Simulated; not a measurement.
Q: Monolayer W$_{2}$ZrC$_{2}$O$_{2}$ (ordered double-metal MXene-type, P-3m1 in the vacuum cell, 7 atoms, each O in line with the nearer C along the normal) is relaxed with plane-wave PAW PBE. What in-plane lattice and thickness result?

A: a = 3.023 Å; 7.83 Å between the outermost nuclei.

Electronic character: no gap, with almost no states at the Fermi level. Work function: 6.22 eV. Gap with spin–orbit coupling: about 0.17 eV on the mesh and path. Highest zone-centre frequency: 762 cm⁻¹. Dynamical stability at Γ: no clearly imaginary mode.

The layer was typed in or built on a layer type; whether it exists free-standing was not checked. Symmetry was held in the PBE relaxation. The run is not spin-polarised. No Hubbard U is applied. The missing gap comes from leaving out spin–orbit coupling: with it, the same functional opens one. As this level gives no gap, phonon frequencies hold no LO–TO term and depend on the k-mesh and smearing (Fermi–Dirac, 0.1 eV here). Spin–orbit coupling is left out wherever it is not named.

Potentials: the later of the program's two PAW sets.
